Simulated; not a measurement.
At an interface, nitrogen moves towards the element that binds it most strongly. Formation energy per nitrogen atom ranks the binary nitrides, and the reference for it cancels in every difference.

The yardstick is β-Si3N4. Reaction per N atom: the row's nitride plus the reference's other element gives the reference nitride plus the row's element.

Methods, by column: ΔH_f: r²SCAN, 0 K, against the elements in the same set-up, no fitted corrections; the partner's electronegativity: pymatgen's element table.

Started from generated or typed cells, with no claim that the phase is known: 4H-AlN. Runs started from generated or typed cells of the structure named: β-Si3N4; GaN; ZrN. Spin–orbit coupling is left out unless named. ΔH_f counts from the lowest computed solid of each element, oxygen or nitrogen as a molecular crystal: Al (Fm-3m), Ga (Cmce), N (Pa-3), Si (Fd-3m), Zr (P6_3/mmc).

| crystal | ΔH_f (eV/atom) | atoms per N | electronegativity of the partner (Pauling) |
|---|---|---|---|
| β-Si3N4, reference | −1.273 | 1.750 | 1.90 |
| 4H-AlN | −1.611 | 2.000 | 1.61 |
| GaN (zinc blende) | −0.638 | 2.000 | 1.81 |
| ZrN (rock salt) | −1.935 | 2.000 | 1.33 |

Model: energy per N = ΔH_f × atoms per N; reaction energy = reference − row (positive: the row is not reduced).

Task: Compute energy per N and reaction energy for GaN, showing the steps.

Result: 
energy per N: −0.638 × 2.000 = −1.276 eV; reaction energy: (−2.228) − (−1.276) = −0.95 eV.

Task: Put the candidates in order of reaction energy, most stable first.

Result: The same steps for every row:

| crystal | energy per N (eV) | reaction energy (eV) |
|---|---|---|
| β-Si3N4, reference | −2.228 | 0.00 |
| 4H-AlN | −3.222 | 0.99 |
| GaN (zinc blende) | −1.276 | −0.95 |
| ZrN (rock salt) | −3.870 | 1.64 |

By reaction energy (most stable first): ZrN (1.64 ± 0.084), 4H-AlN (0.99 ± 0.084), β-Si3N4 (0.00 ± 0.074), GaN (−0.95 ± 0.084). The ± follows from allowances picked for this note (ΔH_f 0.04 eV/atom, 0.025 eV on the figure itself), carried to first order and added in quadrature, each row's own inputs moving alone; ≈ joins neighbours closer than their two ± added in quadrature. On this figure 2 of 3 candidates do clearly better than the reference.

Not reduced by the reference's element: 4H-AlN, ZrN (the elements of such rows can in turn scavenge nitrogen from β-Si3N4). Reduced: GaN.

Lower nitrides of the row's element, ternary and intermetallic products and entropy are ignored and can undo a positive result. Uncorrected formation energies carry the functional's error for the molecule, which cancels in the reaction energy. Phases over 50 meV/atom above the lowest one at hand were not drawn (by r²SCAN where it compared them, else by the largest value; a layered or molecular lowest phase counts only with a dispersion term); other phases could lie lower still. Each row is the phase named, which need not be the stable one under ambient conditions. Rows were sampled with a lean to familiar crystals, related or not, whatever their agreement with measurement; tables with many equal figures were not kept. Limits of the draw: ΔH_f under −0.1 eV/atom; for ΔH_f, runs without a dispersion term, no Mn, and elements whose lowest cell is their usual one. As a rule kept out of such tables: 4f compounds, open-shell compounds run without a Hubbard term, cells found unstable in the tests at hand, cells close to a higher symmetry, and runs set to a pressure or over 12 % in volume from the crystal's fullest run.
